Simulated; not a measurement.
**Question.** Name crystals whose computed values (PBEsol in a plane-wave PAW code) fall in these windows: Θ_D (K) 580 to 840; electron conductivity mass (mₑ) 0.20 to 0.26; B₀ by P(V) fit (GPa) 210 to 270.

**Answer.** 

```tsv
crystal	Θ_D (K)	electron conductivity mass (mₑ)	B₀ by P(V) fit (GPa)
GaN, rock salt	716	0.23	232
GeO2, rutile	726	0.23	217
```
Others may fit too.

Not the usual ambient phase: GaN, rock salt. All cells were relaxed under the symmetry of their starts (and spin orders); stability against distortions was not tested throughout. Scalar-relativistic: spin–orbit coupling is off unless named, which matters more the heavier the elements.

Potentials: the later of the program's two PAW sets.
